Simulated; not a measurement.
# Cm (dhcp)

Method: LDA, scalar-relativistic; collinear spin; PAW, 420 eV, 14×14×4 k-mesh, Gaussian smearing of 0.05 eV. The datasets are the program's generated set soft_2.

```
CELL_PARAMETERS angstrom
3.47031 0.00000 0.00000
-1.73516 3.00538 0.00000
0.00000 0.00000 10.86302
ATOMIC_POSITIONS crystal
Cm 0.00000 0.00000 0.00000
Cm 0.00000 0.00000 0.50000
Cm 0.33333 0.66667 0.25000
Cm 0.66667 0.33333 0.75000
```

Magnetic state: ferrimagnetic, site spin moments Cm 6.80, -6.72 μB.

The pressure at this geometry is -4.4 GPa.

Task: Which orbitals carry the states at the Fermi level, and how many states are there?

Result: Within 0.1 eV of it: Cm 6d 53 %, Cm 5f 41 % (shares among the projected shells; no valence p shell of Cm is among them). The Fermi level sits on a steep edge: the density of states is 3.4, 6.2 and 8.7 states/eV per cell at −0.1, 0 and +0.1 eV.

Density of states (tetrahedra, averaged over 0.3 eV; states/eV per cell of 4 atoms; energy in eV from the Fermi level):

| E (eV) | DOS |
| --- | --- |
| -5.80 | 0.0 |
| -5.50 | 0.1 |
| -5.20 | 0.2 |
| -4.90 | 0.3 |
| -4.60 | 0.3 |
| -4.30 | 0.4 |
| -4.00 | 0.5 |
| -3.70 | 0.7 |
| -3.40 | 0.8 |
| -3.10 | 3.1 |
| -2.80 | 48.2 |
| -2.50 | 44.2 |
| -2.20 | 4.8 |
| -1.90 | 3.7 |
| -1.60 | 3.9 |
| -1.30 | 4.2 |
| -1.00 | 4.2 |
| -0.70 | 4.6 |
| -0.40 | 5.4 |
| -0.10 | 4.7 |
| 0.20 | 9.8 |
| 0.50 | 16.1 |
| 0.80 | 37.5 |
| 1.10 | 26.7 |
| 1.40 | 8.5 |
| 1.70 | 8.1 |
| 2.00 | 8.0 |
| 2.30 | 5.6 |
| 2.60 | 5.4 |
| 2.90 | 6.1 |
| 3.20 | 6.1 |
| 3.50 | 5.0 |
| 3.80 | 3.7 |
| 4.10 | 2.4 |

Without a U the 5f levels of Cm lie too near the Fermi level, so their share of the states there, and what hangs on it, is overstated. Scalar-relativistic only: spin–orbit splittings of the heavy atoms' levels are missing. The run wasn't fully tested for a lower electronic state. Site moments are of spin, integrated over atomic spheres.

Run time: the run behind this (4 atoms in its input, 2 SCF iterations) took 28 s on 4 threads (processor not recorded). The program was a development build.
